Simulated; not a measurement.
Input file for the program:

Input:
```yaml
crystal:
  lattice:
    - [-2.6727223287, 2.6727223287, 3.6962947882]
    - [2.6727223287, -2.6727223287, 3.6962947882]
    - [2.6727223287, 2.6727223287, -3.6962947882]
  atoms:
    - { symbol: Ca, position: [0.75, 0.75, 0.0] }
    - { symbol: Ca, position: [0.25, 0.25, 0.0] }
    - { symbol: B, position: [0.3614511126, 0.8614511126, 0.2229022253] }
    - { symbol: B, position: [0.6385488874, 0.1385488874, 0.7770977747] }
    - { symbol: B, position: [0.8614511126, 0.6385488874, 0.5] }
    - { symbol: B, position: [0.1385488874, 0.3614511126, 0.5] }
    - { symbol: C, position: [0.6596079969, 0.8403920031, 0.5] }
    - { symbol: C, position: [0.3403920031, 0.1596079969, 0.5] }
    - { symbol: C, position: [0.8403920031, 0.3403920031, 0.1807840063] }
    - { symbol: C, position: [0.1596079969, 0.6596079969, 0.8192159937] }
kpoints:
  mp_grid: { grid: [7, 7, 7] }
  band_path:
    path:
      - [[0.0, 0.0, 0.0], [0.0, 0.0, 0.5], [0.25, 0.25, 0.25], [0.0, 0.5, 0.0], [0.0, 0.0, 0.0], [0.5, 0.5, -0.5], [0.3807117089, 0.6192882911, -0.3807117089]]  # Γ-X-P-N-Γ-M-S
      - [[-0.3807117089, 0.3807117089, 0.3807117089], [0.0, 0.0, 0.0]]  # S_0-Γ
      - [[0.0, 0.0, 0.5], [-0.2614234178, 0.2614234178, 0.5]]  # X-R
      - [[0.5, 0.5, -0.2614234178], [0.5, 0.5, -0.5]]  # G-M
      - [VBM, CBM]
    npoints: 12
hamiltonian:
  xc: r2scan
  pseudopotentials: { kind: paw }
scf:
  n_extra_bands: 20
  convergence: { dr2_threshold: 0.0000000001 }
  occupations: { method: fixed }
checkpoint: { write: static.run }
output:
  forces: true
  stress: true
  eigenvalues: true
  cutoff_correction: 700 eV
  dos:
    e_range: [-15.0, 12.0]
    de: 0.05
    nscf_kmesh: { grid: [11, 11, 11] }
    projected: { site_lists: { cell: [B, C, Ca] } }
```

Output (shortened):

```
Pseudopotential: Ca, paw, valence charge 10
Pseudopotential: B, paw, valence charge 3
Pseudopotential: C, paw, valence charge 4
Functional definition: r2SCAN
Crystal: 10 atoms, lattice volume = 105.617 Å³
Basis set: ecut = 500 eV, 2693 PW (Γ), exchange–correlation on 160×160×160 points (64 copies of the dense FFT grid, shifted against one another)
Bands: 44, of which v1, the nominal top of the filled ones, is band 24 counted from 1 (23 counted from 0)
Symmetry: 16 space group operations
Space group: I4/mcm (ITA 140), of the structure as read, at distance tolerance 4.7e-5 Å
k-points: 40 of 343
SCF iter   1: F=—  HF=-5280.337233 eV  |F-HF|=—  |Δ(HF+E_count)|=         —  Δρ=1.03e-2  dr2=1.07e-1  dr2_τ=1.26e0  ethr=1.77e-3  ⟨swp⟩=5.0  Hψ=6542  notcnv=0  defer=705
preconditioner: auto → Resta (q_TF=auto, 2.392 Å⁻¹)
SCF iter   2: F=—  HF=-5280.550814 eV  |F-HF|=—  |Δ(HF+E_count)|=   2.14e-1  Δρ=5.46e-3  dr2=1.94e-2  dr2_τ=1.32e-3  ethr=2.24e-4  ⟨swp⟩=2.1  Hψ=2811  notcnv=0  defer=715
SCF iter   3: F=—  HF=-5280.551861 eV  |F-HF|=—  |Δ(HF+E_count)|=   1.05e-3  Δρ=1.46e-3  dr2=1.28e-3  dr2_τ=1.82e-4  ethr=4.04e-5  ⟨swp⟩=3.0  Hψ=2155  notcnv=0  defer=719
SCF iter   4: F=—  HF=-5280.552324 eV  |F-HF|=—  |Δ(HF+E_count)|=   4.63e-4  Δρ=2.14e-4  dr2=3.50e-5  dr2_τ=1.73e-6  ethr=2.67e-6  ⟨swp⟩=2.4  Hψ=1721  notcnv=0  defer=719
SCF iter   5: F=—  HF=-5280.552362 eV  |F-HF|=—  |Δ(HF+E_count)|=   3.84e-5  Δρ=4.78e-5  dr2=1.24e-6  dr2_τ=5.63e-8  ethr=7.29e-8  ⟨swp⟩=2.1  Hψ=1922  notcnv=0  defer=701
SCF iter   6: F=—  HF=-5280.552363 eV  |F-HF|=—  |Δ(HF+E_count)|=   8.28e-7  Δρ=6.39e-6  dr2=3.15e-8  dr2_τ=2.29e-9  ethr=2.58e-9  ⟨swp⟩=2.0  Hψ=2311  notcnv=0  defer=662
SCF iter   7: F=—  HF=-5280.552363 eV  |F-HF|=—  |Δ(HF+E_count)|=   1.14e-8  Δρ=1.13e-6  dr2=1.35e-9  dr2_τ=2.24e-10  ethr=6.57e-11  ⟨swp⟩=2.0  Hψ=1873  notcnv=0  defer=662
SCF iter   8: F=-5280.552363 eV  HF=-5280.552363 eV  |F-HF|=7.28e-12  |Δ(HF+E_count)|=  1.25e-10  Δρ=2.11e-7  dr2=3.14e-11  dr2_τ=2.45e-12  ethr=1.00e-12  ⟨swp⟩=16.0  Hψ=14399  notcnv=0
SCF 1 converged in 8 iterations: F = -5280.552363 eV  dr2 = 3.14e-11
NSCF: frozen V_eff on 30 k-points
NSCF: frozen V_eff on 30 k-points
NSCF: frozen V_eff on 30 k-points
NSCF: frozen V_eff on 30 k-points
NSCF: frozen V_eff on 22 k-points
NSCF: frozen V_eff on 19 k-points
NSCF: frozen V_eff on 9 k-points
NSCF: frozen V_eff on 5 k-points
NSCF: frozen V_eff on 8 k-points
NSCF: frozen V_eff on 11 k-points
NSCF: frozen V_eff on 5 k-points
NSCF: frozen V_eff on 6 k-points
NSCF: frozen V_eff on 6 k-points
NSCF: frozen V_eff on 14 k-points
NSCF: frozen V_eff on 4 k-points
NSCF: frozen V_eff on 125 k-points
NSCF: frozen V_eff on 126 k-points
SCF converged after 8 iterations
Free energy (F): -5280.552363 eV
Harris-Foulkes:  -5280.552363 eV  (|F-HF|=7.28e-12)
Internal energy: -5280.552363 eV  (E = F + TS)
E sigma→0 (E₀):  -5280.552363 eV
Estimated correction to a cutoff of 700 eV: -0.011198 eV
Fermi energy:    8.433584 eV
--- Per-component energies (eV) ---
  E_band       = -212.765256
  E_kinetic    = 1118.196981
  E_local      = -1818.998821  (includes V_loc(G=0)·N_el)
  E_nonlocal   = 278.221531
  E_hartree    = 571.998370
  E_xc         = -592.392850
  E_vxc        = -819.853702  (∫ρ·V_xc dr)
  E_paw        = -2450.729460  (= ΣΔE_a)
  E_vpaw       = -159.810053  (= ΣTr[D̂ρ^β])
  E_aug_tail   = 0.000003  (compensation charges beyond the density's cutoff)
  E_vtau       = 45.482085  (kinetic-family band-sum trace: ∫τ·v_τ [+ j·A + Jᵃ·Aᵃ] dr)
  E_ewald      = -2386.233924
  E_core_change = -0.614194  (= ΣΔE_core)
  E_smearing   =  0.000000  (= −TS)
  E_closure    = 0.000000  (closes the sum)
  Σ components = -5280.552363   (vs F -5280.552363, Δ=0.00e0)
  [band-id]    e_kinetic+e_local+e_nonlocal+2·e_hartree+e_vxc+e_vpaw+e_augmentation_tail+e_vtau = -212.765236   (vs E_band -212.765256, Δ=2.04e-5)
--- Forces (eV/Å), atoms counted from 1 ---
  atom   1  Ca     0.00000000     0.00000000     0.00000000
  atom   2  Ca     0.00000000     0.00000000     0.00000000
  atom   3  B      0.00056745     0.00056745     0.00000000
  atom   4  B     -0.00056745    -0.00056745     0.00000000
  atom   5  B     -0.00056745     0.00056745     0.00000000
  atom   6  B      0.00056745    -0.00056745     0.00000000
  atom   7  C      0.00054867    -0.00054867     0.00000000
  atom   8  C     -0.00054867     0.00054867     0.00000000
  atom   9  C      0.00054867     0.00054867     0.00000000
  atom  10  C     -0.00054867    -0.00054867     0.00000000
  max |Σ_I F_I| component: 6.94e-18 eV/Å
--- Stress (GPa, compression-positive) ---
       -0.002307       0.000000       0.000000
        0.000000      -0.002307       0.000000
        0.000000       0.000000      -0.000243
  P = ⅓ Tr σ = -0.0016 GPa (-0.016 kbar)
--- Band table (eV; the first three rows and the last of 40) ---
  k-point 0: bands = ["-32.9993", "-32.9699", "-13.3003", "-13.2363", "-13.2363", "-13.1545", "-13.1473", "-13.1473", "-6.8317", "-4.5595", "-3.0991", "-3.0991", "0.5329", "1.4685", "2.4733", "2.4733", "2.8973", "4.6572", "5.6017", "6.7964", "6.7964", …
  k-point 1: bands = ["-32.9976", "-32.9715", "-13.3106", "-13.2400", "-13.2116", "-13.1834", "-13.1501", "-13.1445", "-6.6744", "-4.8961", "-3.0985", "-2.7560", "0.0666", "1.1594", "2.5889", "3.1252", "3.6168", "4.7441", "5.0910", "6.5647", "7.1937", …
  k-point 2: bands = ["-32.9938", "-32.9750", "-13.3335", "-13.2626", "-13.2483", "-13.1557", "-13.1403", "-13.1382", "-6.2442", "-5.3585", "-3.0975", "-2.8486", "0.0644", "1.2248", "2.9343", "3.7333", "4.5173", "4.8684", "4.9696", "6.0126", "6.0880", …
  k-point 39: bands = ["-32.9858", "-32.9825", "-13.4214", "-13.2928", "-13.2905", "-13.1227", "-13.1218", "-13.1125", "-6.1676", "-4.9194", "-2.8931", "-2.8791", "0.5018", "1.2942", "2.2967", "2.3963", "2.8028", "2.8316", "6.6930", "7.3630", "7.4532", …
```

Cost: very roughly 2.0 core-minutes on shared cores.

The first step of the workflow began from a Materials Project structure, measured or hypothetical; the Crystallography Open Database copy checked does not list it. With B and C taken as one species the cell has the higher symmetry P4/mmm, so it may be an ordered model of a mixed-site phase. Whether it is the stable phase at ambient conditions was not checked. Symmetry was held in the r²SCAN relaxation; whether a distortion lowers the energy is not shown.

Potentials: the later of the program's two PAW sets.

The program is a plane-wave DFT code.
